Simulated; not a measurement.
An input:

Input:
```yaml
crystal:
  lattice:
    - [0.0, 3.1629383483, 3.1629383483]
    - [3.1629383483, 0.0, 3.1629383483]
    - [3.1629383483, 3.1629383483, 0.0]
  atoms:
    - { symbol: Si, position: [0.0, 0.0, 0.0] }
    - { symbol: Mg, position: [0.25, 0.25, 0.25] }
    - { symbol: Mg, position: [0.75, 0.75, 0.75] }
kpoints:
  mp_grid: { grid: [8, 8, 8] }
basis: { xc_grid: 2 }
hamiltonian:
  xc: pbesol
  pseudopotentials: { kind: paw }
scf:
  occupations: { method: gaussian, width: 0.01 }
relax:
  f_tol: 0.002
  max_steps: 60
  cell: { stress_tol: 0.008 }
output: { eigenvalues: true }
```

**Question.** How many symmetry operations and irreducible k-points will the run report?

**Answer.** 48 operations, 29 of 512 k-points.

**Question.** With a cutoff of 420 eV, how many plane waves at Γ?

**Answer.** 1243.

It took about 4 core-seconds (a rough figure) on shared server cores.

Space group Fm-3m (fluorite or antifluorite type). Symmetry was held in the PBEsol relaxation.

Potentials: the later of the program's two PAW sets.

The program is a plane-wave DFT code.
